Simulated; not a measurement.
ZrO2:
```
CELL_PARAMETERS angstrom
      5.25661     0.00000     0.00000
      0.00000     5.05004     0.00000
      0.00000     0.00000     5.07030
ATOMIC_POSITIONS crystal
  Zr 0.03135 0.26722 0.24732
  Zr 0.96865 0.73278 0.74732
  Zr 0.53135 0.73278 0.24732
  Zr 0.46865 0.26722 0.74732
  O  0.36716 0.07004 0.10867
  O  0.63284 0.92996 0.60867
  O  0.86716 0.92996 0.10867
  O  0.13284 0.07004 0.60867
  O  0.23205 0.53819 0.00001
  O  0.76795 0.46181 0.50001
  O  0.73205 0.46181 0.00001
  O  0.26795 0.53819 0.50001
```

Relaxed with PBEsol. Special points in fractions of this cell's reciprocal vectors: Γ (0.000, 0.000, 0.000); X (0.500, 0.000, 0.000); S (0.500, 0.500, 0.000); Y (0.000, 0.500, 0.000); Z (0.000, 0.000, 0.500); U (0.500, 0.000, 0.500); R (0.500, 0.500, 0.500); T (0.000, 0.500, 0.500).

Q: List the band energies nearest the valence-band maximum at these points for the unnamed program at the PBEsol level (PAW).

A: In eV from the valence-band maximum; about four levels below and three above (degenerate sets whole), none deeper than 8.9 eV; points with the same levels are listed once.

```
k                    below                above
-  -----------------------  -------------------
Γ   -0.78 -0.25 -0.11 0.00       4.39 4.43 4.63
X  -0.68 -0.68 -0.42 -0.42  4.57 4.57 4.92 4.92
S  -0.69 -0.69 -0.47 -0.47  4.19 4.19 4.47 4.47
Y  -0.74 -0.39 -0.19 -0.11       3.87 4.28 4.40
Z  -0.35 -0.35 -0.27 -0.27  4.03 4.03 4.57 4.57
U  -0.70 -0.70 -0.70 -0.70  4.52 4.52 4.52 4.52
R  -0.83 -0.83 -0.83 -0.83  4.08 4.08 4.08 4.08
T  -0.95 -0.95 -0.38 -0.38  3.97 3.97 4.26 4.26
```

Space group Pca2_1. The PBEsol relaxation kept the symmetry of its start. No spin polarisation was allowed. Spin–orbit coupling is left out wherever it is not named.

Potentials: the later of the program's two PAW sets.
